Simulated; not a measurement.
ZnTe (zinc blende, F-43m) at seven volumes, plane-wave PAW PBE, shape and atoms relaxed at each. One row is withheld.

| V (Å³/atom) | P (GPa) | gap on the k-mesh (eV) |
|---|---|---|
| 26.842 | 5.08 | 1.52 |
| 27.727 | ? | ? |
| 28.611 | 1.41 | 1.21 |
| 29.496 | 0.00 | 1.07 |
| 30.381 | -1.20 | 0.94 |
| 31.266 | -2.20 | 0.82 |
| 32.151 | -3.05 | 0.70 |

Problem. Fit the shown pressures and predict the withheld one.

Solution. P = (3/2)B₀(x^(7/2) − x^(5/2))[1 + (3/4)(B′ − 4)(x − 1)] with x = (V₀/V)^(2/3). Least squares on the six rows gives V₀ = 29.494 Å³/atom, B₀ = 43.2 GPa, B′ = 4.68. At V = 27.727, x = 1.0420 and P = 3.08 GPa. The run itself gave 3.09 GPa.

Problem. Do the same for the gap.

Solution. A parabola in y = ln(V/V₀) gives E_g = 1.07 + (-4.5)y + (3)y² eV; at y = -0.0618 that is 1.36 eV. The run gave 1.36 eV.

Symmetry was held in the PBE relaxation. Spin–orbit coupling is left out wherever it is not named.

Potentials: the later of the program's two PAW sets.
